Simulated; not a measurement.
LaAl₂Si₂:
```
LaAl2Si2
1.0
    4.24822     0.00000     0.00000
   -2.12411     3.67906     0.00000
    0.00000     0.00000     6.99356
La Al Si
1 2 2
Direct
  0.00000   0.00000   0.00000
  0.33333   0.66667   0.63704
  0.66667   0.33333   0.36296
  0.33333   0.66667   0.27303
  0.66667   0.33333   0.72697
```

Relaxed with PBE. Special points in fractions of this cell's reciprocal vectors: Γ (0.000, 0.000, 0.000); M (0.500, 0.000, 0.000); K (0.333, 0.333, 0.000); A (0.000, 0.000, 0.500); L (0.500, 0.000, 0.500); H (0.333, 0.333, 0.500).

**Question.** List the band energies nearest the Fermi level at these points for DFT-PBE with spin–orbit coupling with PAW potentials.

**Answer.** In eV from the Fermi level; about four levels below and three above (degenerate sets whole), none deeper than 8.9 eV; points with the same levels are listed once.

```tsv
k	below	above
Γ	-0.51 -0.51 -0.49 -0.49	0.00 0.00 0.31 0.31
M	-2.08 -2.08 -1.01 -1.01	1.33 1.33 1.71 1.71
K	-2.21 -2.21 -2.04 -2.04	1.30 1.30 1.51 1.51 1.51 1.51
A	-1.47 -1.47 -0.40 -0.40	0.58 0.58 0.60 0.60
L	-0.84 -0.84 -0.09 -0.09	1.42 1.42 1.80 1.80
H	-2.31 -2.31 -2.30 -2.30	0.61 0.61 0.63 0.63
```

Space group P-3m1. The first step of the workflow began from a Materials Project structure, measured or hypothetical; the Crystallography Open Database copy checked does not list it. Whether it is the stable phase at ambient conditions was not checked. Symmetry was held in the PBE relaxation; of distortions, only those at the zone centre were tested.

Potentials: the later of the program's two PAW sets.
